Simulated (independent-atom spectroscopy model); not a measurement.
X-ray reflectivity of LiF / CoSi₂ / InSb / Ru / SrTiO₃

Model calculation of the specular X-ray reflectivity by Parratt recursion with Névot-Croce roughness and Henke factors; no beam divergence or background; θ is the grazing angle of incidence, not 2θ. Photon energy 17479.3 eV; layers from the top.

```tsv
layer	density (g/cm³)	thickness (nm)	roughness of its top (nm)
LiF	2.54	13	0.25
CoSi₂	4.3	11.9	0.9
InSb	5.17	6.14	0.16
Ru	11.25	15.7	0.73
SrTiO₃	5.12	substrate	0.31
```

(θ (°), log₁₀ R): (0.060, 0.00), (0.070, 0.00), (0.080, 0.00), (0.090, 0.00), (0.100, 0.00), (0.110, -0.01), (0.120, -0.02), (0.130, -0.07), (0.140, -0.14), (0.150, -0.14), (0.160, -0.20), (0.170, -0.22), (0.180, -0.13), (0.190, -0.12), (0.200, -0.20), (0.210, -0.40), (0.220, -0.59), (0.230, -0.95), (0.240, -2.09), (0.250, -1.93), (0.260, -1.57), (0.270, -1.40), (0.280, -1.29), (0.290, -1.40), (0.300, -1.84), (0.310, -2.59), (0.320, -2.50), (0.330, -2.76), (0.340, -3.33), (0.350, -2.29), (0.360, -2.01), (0.370, -2.08), (0.380, -2.32), (0.390, -2.39), (0.400, -2.36), (0.410, -2.57), (0.420, -3.26), (0.430, -3.94), (0.440, -3.40), (0.450, -3.96), (0.460, -3.58), (0.470, -2.80), (0.480, -2.59), (0.490, -2.71), (0.500, -3.13), (0.510, -3.30), (0.520, -3.05), (0.530, -3.10), (0.540, -3.60), (0.550, -5.09), (0.560, -3.87), (0.570, -3.84), (0.580, -4.26), (0.590, -3.58), (0.600, -3.20), (0.610, -3.18), (0.620, -3.49), (0.630, -3.95), (0.640, -3.65), (0.650, -3.49)

The reflectivity stays below one half from 0.21° on. Away from its ends the grid shows 11 minima deeper than 0.02 in log₁₀ R, and log₁₀ R is -3.5 at 0.65°.
